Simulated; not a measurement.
Input and steps of a relaxation of cell and atoms on MgSnP2 in the borrowed KCrO2 type (No. 194) (a plane-wave code, PBEsol). The start is a rough guess from atomic radii.

```yaml
crystal:
  lattice:
    - [3.90542806, 0.0, 0.0]
    - [-1.95271403, 3.38219992, 0.0]
    - [0.0, 0.0, 15.13923845]
  atoms:
    - { symbol: Mg, position: [0.33333333, 0.66666667, 0.25] }
    - { symbol: Mg, position: [0.66666667, 0.33333333, 0.75] }
    - { symbol: Sn, position: [0.0, 0.0, 0.5] }
    - { symbol: Sn, position: [0.0, 0.0, 0.0] }
    - { symbol: P, position: [0.33333333, 0.66666667, 0.91480336] }
    - { symbol: P, position: [0.66666667, 0.33333333, 0.08519664] }
    - { symbol: P, position: [0.66666667, 0.33333333, 0.41480336] }
    - { symbol: P, position: [0.33333333, 0.66666667, 0.58519664] }
kpoints:
  mp_grid: { grid: [6, 6, 2] }
hamiltonian:
  xc: pbesol
scf:
  occupations: { method: fermi_dirac, width: 0.03 }
relax:
  f_tol: 0.01
  cell: {}
  max_steps: 120
```

The trajectory has 10 recorded frames, each with positions in Å and forces in eV/Å. 

Step 1: energy 0.0 meV/atom from step 1, largest force component 2.265 eV/Å, pressure -2.40 GPa
```xyz
8
Lattice="3.9054 0.0000 0.0000 -1.9527 3.3822 0.0000 0.0000 0.0000 15.1392" Properties=species:S:1:pos:R:3:forces:R:3 pbc="T T T"
Mg    0.0000    2.2548    3.7848    0.0000    0.0000    0.0000
Mg    1.9527    1.1274   11.3544    0.0000    0.0000    0.0000
Sn    0.0000    0.0000    7.5696    0.0000    0.0000    0.0000
Sn    0.0000    0.0000    0.0000    0.0000    0.0000    0.0000
P     0.0000    2.2548   13.8494    0.0000    0.0000   -2.2652
P     1.9527    1.1274    1.2898    0.0000    0.0000    2.2652
P     1.9527    1.1274    6.2798    0.0000    0.0000   -2.2652
P     0.0000    2.2548    8.8594    0.0000    0.0000    2.2652
```

Step 2: energy -199.2 meV/atom from step 1, largest force component 1.294 eV/Å, pressure -5.68 GPa
```xyz
8
Lattice="3.8660 0.0000 0.0000 -1.9330 3.3480 0.0000 0.0000 0.0000 14.8878" Properties=species:S:1:pos:R:3:forces:R:3 pbc="T T T"
Mg    0.0000    2.2320    3.7219    0.0000    0.0000    0.0000
Mg    1.9330    1.1160   11.1658    0.0000    0.0000    0.0000
Sn    0.0000    0.0000    7.4439    0.0000    0.0000    0.0000
Sn    0.0000    0.0000    0.0000    0.0000    0.0000    0.0000
P     0.0000    2.2320   13.4261    0.0000    0.0000   -1.2944
P     1.9330    1.1160    1.4616    0.0000    0.0000    1.2944
P     1.9330    1.1160    5.9823    0.0000    0.0000   -1.2944
P     0.0000    2.2320    8.9055    0.0000    0.0000    1.2944
```

Step 3: energy -372.0 meV/atom from step 1, largest force component 0.858 eV/Å, pressure -4.21 GPa
```xyz
8
Lattice="3.7787 0.0000 0.0000 -1.8894 3.2725 0.0000 0.0000 0.0000 14.1493" Properties=species:S:1:pos:R:3:forces:R:3 pbc="T T T"
Mg    0.0000    2.1816    3.5373    0.0000    0.0000    0.0000
Mg    1.8894    1.0908   10.6120    0.0000    0.0000    0.0000
Sn    0.0000    0.0000    7.0746    0.0000    0.0000    0.0000
Sn    0.0000    0.0000    0.0000    0.0000    0.0000    0.0000
P     0.0000    2.1816   12.5994    0.0000    0.0000   -0.8584
P     1.8894    1.0908    1.5499    0.0000    0.0000    0.8584
P     1.8894    1.0908    5.5248    0.0000    0.0000   -0.8584
P     0.0000    2.1816    8.6245    0.0000    0.0000    0.8584
```

Task: Estimate where the relaxation ends.

Result:
Step 4: energy -447.4 meV/atom from step 1, largest force component 0.274 eV/Å, pressure -0.07 GPa
```xyz
8
Lattice="3.7098 0.0000 0.0000 -1.8549 3.2127 0.0000 0.0000 0.0000 13.4076" Properties=species:S:1:pos:R:3:forces:R:3 pbc="T T T"
Mg    0.0000    2.1418    3.3519    0.0000    0.0000    0.0000
Mg    1.8549    1.0709   10.0557    0.0000    0.0000    0.0000
Sn    0.0000    0.0000    6.7038    0.0000    0.0000    0.0000
Sn    0.0000    0.0000    0.0000    0.0000    0.0000    0.0000
P     0.0000    2.1418   11.8064    0.0000    0.0000   -0.2738
P     1.8549    1.0709    1.6013    0.0000    0.0000    0.2738
P     1.8549    1.0709    5.1025    0.0000    0.0000   -0.2738
P     0.0000    2.1418    8.3051    0.0000    0.0000    0.2738
```

Step 5: energy -451.5 meV/atom from step 1, largest force component 0.120 eV/Å, pressure +0.66 GPa
```xyz
8
Lattice="3.7188 0.0000 0.0000 -1.8594 3.2206 0.0000 0.0000 0.0000 13.1796" Properties=species:S:1:pos:R:3:forces:R:3 pbc="T T T"
Mg    0.0000    2.1471    3.2949    0.0000    0.0000    0.0000
Mg    1.8594    1.0735    9.8847    0.0000    0.0000    0.0000
Sn    0.0000    0.0000    6.5898    0.0000    0.0000    0.0000
Sn    0.0000    0.0000    0.0000    0.0000    0.0000    0.0000
P     0.0000    2.1471   11.5705    0.0000    0.0000   -0.1197
P     1.8594    1.0735    1.6091    0.0000    0.0000    0.1197
P     1.8594    1.0735    4.9807    0.0000    0.0000   -0.1197
P     0.0000    2.1471    8.1989    0.0000    0.0000    0.1197
```

Step 6: energy -452.1 meV/atom from step 1, largest force component 0.036 eV/Å, pressure +0.30 GPa
```xyz
8
Lattice="3.7468 0.0000 0.0000 -1.8734 3.2449 0.0000 0.0000 0.0000 13.0424" Properties=species:S:1:pos:R:3:forces:R:3 pbc="T T T"
Mg    0.0000    2.1632    3.2606    0.0000    0.0000    0.0000
Mg    1.8734    1.0816    9.7818    0.0000    0.0000    0.0000
Sn    0.0000    0.0000    6.5212    0.0000    0.0000    0.0000
Sn    0.0000    0.0000    0.0000    0.0000    0.0000    0.0000
P     0.0000    2.1632   11.4338    0.0000    0.0000   -0.0356
P     1.8734    1.0816    1.6087    0.0000    0.0000    0.0356
P     1.8734    1.0816    4.9126    0.0000    0.0000   -0.0356
P     0.0000    2.1632    8.1299    0.0000    0.0000    0.0356
```

Step 7: energy -452.4 meV/atom from step 1, largest force component 0.004 eV/Å, pressure +0.04 GPa
```xyz
8
Lattice="3.7403 0.0000 0.0000 -1.8701 3.2392 0.0000 0.0000 0.0000 13.1161" Properties=species:S:1:pos:R:3:forces:R:3 pbc="T T T"
Mg    0.0000    2.1595    3.2790    0.0000    0.0000    0.0000
Mg    1.8701    1.0797    9.8371    0.0000    0.0000    0.0000
Sn    0.0000    0.0000    6.5580    0.0000    0.0000    0.0000
Sn    0.0000    0.0000    0.0000    0.0000    0.0000    0.0000
P     0.0000    2.1595   11.4961    0.0000    0.0000   -0.0043
P     1.8701    1.0797    1.6199    0.0000    0.0000    0.0043
P     1.8701    1.0797    4.9381    0.0000    0.0000   -0.0043
P     0.0000    2.1595    8.1780    0.0000    0.0000    0.0043
```

Step 8: energy -452.4 meV/atom from step 1, largest force component 0.002 eV/Å, pressure 0.00 GPa
```xyz
8
Lattice="3.7360 0.0000 0.0000 -1.8680 3.2354 0.0000 0.0000 0.0000 13.1488" Properties=species:S:1:pos:R:3:forces:R:3 pbc="T T T"
Mg    0.0000    2.1570    3.2872    0.0000    0.0000    0.0000
Mg    1.8680    1.0785    9.8616    0.0000    0.0000    0.0000
Sn    0.0000    0.0000    6.5744    0.0000    0.0000    0.0000
Sn    0.0000    0.0000    0.0000    0.0000    0.0000    0.0000
P     0.0000    2.1570   11.5251    0.0000    0.0000   -0.0017
P     1.8680    1.0785    1.6237    0.0000    0.0000    0.0017
P     1.8680    1.0785    4.9507    0.0000    0.0000   -0.0017
P     0.0000    2.1570    8.1981    0.0000    0.0000    0.0017
```

Step 9: energy -452.4 meV/atom from step 1, largest force component 0.000 eV/Å, pressure 0.00 GPa
```xyz
8
Lattice="3.7378 0.0000 0.0000 -1.8689 3.2371 0.0000 0.0000 0.0000 13.1362" Properties=species:S:1:pos:R:3:forces:R:3 pbc="T T T"
Mg    0.0000    2.1580    3.2841    0.0000    0.0000    0.0000
Mg    1.8689    1.0790    9.8522    0.0000    0.0000    0.0000
Sn    0.0000    0.0000    6.5681    0.0000    0.0000    0.0000
Sn    0.0000    0.0000    0.0000    0.0000    0.0000    0.0000
P     0.0000    2.1580   11.5134    0.0000    0.0000    0.0005
P     1.8689    1.0790    1.6228    0.0000    0.0000   -0.0005
P     1.8689    1.0790    4.9453    0.0000    0.0000    0.0005
P     0.0000    2.1580    8.1909    0.0000    0.0000   -0.0005
```

Step 10: energy -451.9 meV/atom from step 1, largest force component 0.001 eV/Å, pressure -0.02 GPa
```xyz
8
Lattice="3.7378 0.0000 0.0000 -1.8689 3.2371 0.0000 0.0000 0.0000 13.1362" Properties=species:S:1:pos:R:3:forces:R:3 pbc="T T T"
Mg    0.0000    2.1580    3.2841    0.0000    0.0000    0.0000
Mg    1.8689    1.0790    9.8522    0.0000    0.0000    0.0000
Sn    0.0000    0.0000    6.5681    0.0000    0.0000    0.0000
Sn    0.0000    0.0000    0.0000    0.0000    0.0000    0.0000
P     0.0000    2.1580   11.5134    0.0000    0.0000   -0.0006
P     1.8689    1.0790    1.6228    0.0000    0.0000    0.0006
P     1.8689    1.0790    4.9453    0.0000    0.0000   -0.0006
P     0.0000    2.1580    8.1909    0.0000    0.0000    0.0006
```

In 9 steps the volume changed by -20.5 %; between the first SCF and the last, each on a basis chosen for its cell, the energy fell by 452 meV an atom. Final cell: it is hexagonal, P6_3/mmc (No. 194); conventional cell a = 3.738 Å, c = 13.136 Å, 19.87 Å³ an atom. Mg is surrounded by 6 P at 2.72 Å; Sn is surrounded by 6 P at 2.70 Å; P is surrounded by 3 Sn at 2.70 Å and 3 Mg at 2.72 Å.

Run as `dft run input.yaml --threads 4 --pin off --max-ram 4608MiB --backend cpu --events-out ev --progress --plain --runs-dir out`. Wall time 20 s on 4 threads of Arm Neoverse V1, on a shared host, load about 0.9 per core; peak host memory 0.6 GiB.

Values at 0 K without nuclear motion; spin polarisation is off, and the phase may be a hypothetical one.
